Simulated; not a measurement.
NaGa4:
```
NaGa4
1.0
   -2.13732     2.13732     5.66880
    2.13732    -2.13732     5.66880
    2.13732     2.13732    -5.66880
Na Ga
1 4
Cartesian
  0.00000   0.00000   0.00000
  0.00000   2.13732   2.83440
  2.13732   0.00000   2.83440
  0.00000   0.00000   4.41443
  0.00000   0.00000   6.92317
```

Relaxed with PBE. Special points in fractions of this cell's reciprocal vectors: Γ (0.000, 0.000, 0.000); X (0.000, 0.000, 0.500); P (0.250, 0.250, 0.250); N (0.000, 0.500, 0.000); M (0.500, 0.500, -0.500); S (0.286, 0.714, -0.286); S0 (-0.286, 0.286, 0.286); R (-0.071, 0.071, 0.500); G (0.500, 0.500, -0.071).

Question: List the band energies nearest the Fermi level at these points for PBE (plane waves, PAW).

Answer: In eV from the Fermi level; about four levels below and three above (degenerate sets whole), none deeper than 8.9 eV; points with the same levels are listed once.

```tsv
k	below	above
Γ	-4.78 -1.99 -1.46 -1.46	1.02 1.02 1.73
X	-5.71 -2.82 -2.42 -0.92	0.74 1.42 2.09
P	-5.72 -2.76 -1.82 -1.82	0.30 3.04 3.04
N	-5.08 -3.67 -0.47 -0.04	0.59 0.62 1.43
M	-2.10 -1.87 -1.87 -0.30	0.92 1.17 2.96 2.96
S	-5.53 -2.39 -1.35 -0.47	0.73 1.17 2.05
R	-4.58 -3.18 -1.98 -0.83	0.82 1.48 2.29
```

Space group I4/mmm. The workflow started from a Materials Project entry (that database holds measured and hypothetical structures alike); the Crystallography Open Database files this formula in space group No. 139, but the cells were not matched. Whether it is the stable phase at ambient conditions was not checked. The PBE relaxation kept the symmetry of its start; of distortions, only those at the zone centre were tested. Spin–orbit coupling is left out wherever it is not named.

Potentials: the later of the program's two PAW sets.
